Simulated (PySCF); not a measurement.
# Data sheet of C2H4N3+ (SMILES c1nc[nH+][nH]1)

```
quantity                         value                 level  conditions
--------------------------  ----------  --------------------  ----------
highest occupied level       -17.55 eV   HF/def2-TZVP, PySCF         [1]
highest occupied level       -12.72 eV  PBE/def2-TZVP, PySCF         [1]
mean static polarisability  34.6 bohr³   HF/def2-TZVP, PySCF         [1]
mean static polarisability  36.8 bohr³  PBE/def2-TZVP, PySCF         [1]
orbital gap                   14.84 eV   HF/def2-TZVP, PySCF         [1]
orbital gap                    4.93 eV  PBE/def2-TZVP, PySCF         [1]
```

[1] gas phase, geometry PBE0-D3(BJ)/def2-SVP.

Levels differ between rows, so values are not all on one footing.
